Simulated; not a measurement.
Data:

KF (rock salt, space group No. 225), a = b = c = 5.421 Å, α = β = γ = 90.00°; the cell used has 2 atoms.

This is the PBE-relaxed structure.

All from DFT-PBE with PAW potentials, unless another level is named. Predict the static dielectric constant ε0 (ions relaxed, cell fixed).

6.54.

And the Bader charges?

K +0.86, F -0.86 e.

Space group Fm-3m (rock salt). The cell was relaxed with PBE under the symmetry of its start; phonons on a q-mesh show no instability.

Potentials: the later of the program's two PAW sets.
